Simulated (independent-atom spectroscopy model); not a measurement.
**X-ray reflectivity of LiF / GaAs**

Calculated: specular X-ray reflectivity by Parratt recursion with Névot-Croce roughness and Henke factors; no beam divergence or background; θ is the grazing angle of incidence, not 2θ. Photon energy 8047.8 eV; layers from the top.

| layer | density (g/cm³) | thickness (nm) | roughness of its top (nm) |
| --- | --- | --- | --- |
| LiF | 2.31 | 5.01 | 0.91 |
| GaAs | 5.32 | substrate | 0.72 |

(θ (°), log₁₀ R): (0.100, 0.00), (0.150, -0.01), (0.200, -0.01), (0.250, -0.03), (0.300, -0.11), (0.350, -1.23), (0.400, -1.99), (0.450, -2.71), (0.500, -3.28), (0.550, -3.27), (0.600, -3.14), (0.650, -3.07), (0.700, -3.07), (0.750, -3.12), (0.800, -3.20), (0.850, -3.31), (0.900, -3.44), (0.950, -3.60), (1.000, -3.79), (1.050, -4.00), (1.100, -4.24), (1.150, -4.51), (1.200, -4.82), (1.250, -5.16), (1.300, -5.48), (1.350, -5.66), (1.400, -5.66), (1.450, -5.60), (1.500, -5.56), (1.550, -5.56), (1.600, -5.60), (1.650, -5.66), (1.700, -5.75), (1.750, -5.87), (1.800, -6.01), (1.850, -6.17), (1.900, -6.35), (1.950, -6.55), (2.000, -6.75), (2.050, -6.96), (2.100, -7.17), (2.150, -7.36), (2.200, -7.51), (2.250, -7.64), (2.300, -7.74), (2.350, -7.83), (2.400, -7.93), (2.450, -8.03), (2.500, -8.15), (2.550, -8.28), (2.600, -8.42), (2.650, -8.57), (2.700, -8.74), (2.750, -8.91)

The reflectivity stays below one half from 0.35° on. Away from its ends the grid shows 2 minima deeper than 0.02 in log₁₀ R, and log₁₀ R is -8.9 at 2.75°.
